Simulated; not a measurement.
The relaxed structure here is a generated cell of FeBiO3: the first start was made by placing the elements on the sites of a structure type, and the end was not matched to a known phase here, so it may be hypothetical. Known forms of FeBiO3 include space group No. 161.

A relaxed structure of FeBiO₃. Space group R-3c (No. 167). Method: PBEsol (plane waves to 420 eV, PAW, scalar-relativistic).

```xyz
10
Lattice="2.7435 1.5839 4.2791 -2.7435 1.5839 4.2791 0.0000 -3.1679 4.2791" Properties=species:S:1:pos:R:3 pbc="T T T"
Bi     0.0000     0.0000     9.6280
Bi     0.0000     0.0000     3.2093
Fe     0.0000     0.0000     6.4187
Fe     0.0000     0.0000     0.0000
O      0.3844    -1.5839     5.3489
O      1.1796     1.1248     5.3489
O     -1.5639     0.4591     5.3489
O     -0.3844     1.5839     7.4885
O     -1.1796    -1.1248     7.4885
O      1.5639    -0.4591     7.4885
```

```yaml
volume_per_atom: 11.16 Å³
band_gap: zero (metallic)
Density of states at the Fermi level: about 0.57 states/eV/atom (0.05 eV Fermi–Dirac broadening, 11×11×11 k-mesh)
magnetic_moment: net 0.62 μB/atom, ferromagnetic
shortest_distances: Fe–O 1.95 Å; Bi–O 2.36 Å; O–O 2.69 Å; Bi–Fe 3.21 Å
k-mesh: 11×11×11
```

Spin state reached: ferromagnetic (net 0.62 μB/atom), from parallel starting moments; other spin orders were not run from this start. Each Fe carries only about 2.5 μB, well below high-spin Fe³⁺, so the volume and Fe–O distance belong to this reduced-spin metallic state. Real FeBiO3 is a high-spin antiferromagnetic insulator. No Hubbard U is applied. A magnetic insulating state can be missed without it. The program's look for a lower electronic state was skipped, cut short or left open in this run.

The run could not lower the symmetry of its start; a shaken copy of this end point relaxes with PBEsol to R3 (No. 146), 0.03 eV/atom lower.
